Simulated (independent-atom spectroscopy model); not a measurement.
Simulated for a thin foil from relativistic binary-encounter-Bethe cross sections with tabulated yields, Coster-Kronig feeding and branching; no absorption or detector response. Only a fixed set of main lines is modelled (Kα, Kβ; from Sc Lℓ, Lη, Lα, Lβ1-4,6,15, Lγ1-3; from Gd Mα and Mβ, which are rough), and Siegbahn partners within 80 eV are merged at their weighted mean. Lines under 0.5 % are left out. Conditions: 300 keV beam, spectrum up to 20 keV.

Q: Which composition gives this spectrum?

| energy (keV) | relative intensity |
| --- | --- |
| 1.405 | 100.0 |
| 1.449 | 34.3 |
| 2.905 | 1.6 |
| 3.286 | 43.8 |
| 3.487 | 17.2 |
| 3.559 | 4.5 |
| 3.714 | 4.8 |
| 3.922 | 1.9 |
| 4.160 | 0.85 |
| 6.151 | 3.7 |
| 6.944 | 85.9 |
| 7.058 | 1.0 |
| 7.745 | 7.2 |
| 7.811 | 37.9 |
| 7.909 | 0.87 |
| 7.939 | 9.8 |
| 8.189 | 14.6 |
| 9.088 | 6.7 |
| 9.412 | 4.2 |

In this model the signal per atom, relative to the largest, is 1.00 for the peak at 1.405, 0.876 for the peak at 3.286.

A. Er₃In
B. ErIn₃
C. ErIn
D. Er₂In

A: D. Assignments: 1.405 Er Mα1,2, 1.449 Er Mβ, 2.905 In Lℓ, 3.286 In Lα1,2, 3.487 In Lβ1, 3.559 In Lβ3,4, 3.714 In Lβ2,15, 3.922 In Lγ1, 4.160 In Lγ2,3, 6.151 Er Lℓ, 6.944 Er Lα1,2, 7.058 Er Lη, 7.745 Er Lβ4, 7.811 Er Lβ1, 7.909 Er Lβ6, 7.939 Er Lβ3, 8.189 Er Lβ2,15, 9.088 Er Lγ1, 9.412 Er Lγ2,3. Intensity over signal per atom gives Er 100.0/1.00 ≈ 100, In 43.8/0.876 ≈ 50, in the ratio 2 : 1.
